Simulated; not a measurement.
Formation energies at 0 K from plane-wave PAW LDA, against the elements in the same set-up, with no fitted corrections:

| phase | ΔH_f (eV/atom) |
|---|---|
| AgAu, R-3m (Ag on 3a, Au on 3b) | -0.046 |
| Ag3Au, Cu3Au type | -0.046 |

### Question
Is AgAu3, Cu3Au type stable against these phases and the elements? Estimate its formation energy too.

### Answer
Its ΔH_f is -0.046 eV/atom. The lowest competing mixture is 0.50 AgAu + 0.50 Au (fractions of atoms) at -0.023 eV/atom, so it lies 23 meV/atom below it and is stable within this set. The full set behind this holds at least three quarters of the ordered compounds of these elements in the selection from the Crystallography Open Database that was checked; others could change the result.

Standing as an ambient phase not checked: AgAu3, Cu3Au type; AgAu, R-3m (Ag on 3a, Au on 3b); Ag3Au, Cu3Au type. Perhaps ordered models of mixed-site phases: AgAu, R-3m (Ag on 3a, Au on 3b). All cells were relaxed under the symmetry of their starts (and spin orders); stability against distortions was not tested throughout. Rows with no word on spin ran without spin polarisation. Spin–orbit coupling is left out wherever it is not named.

Potentials: the later of the program's two PAW sets.

Formation energies count from the lowest solids of the elements computed at the same level, not from gases.
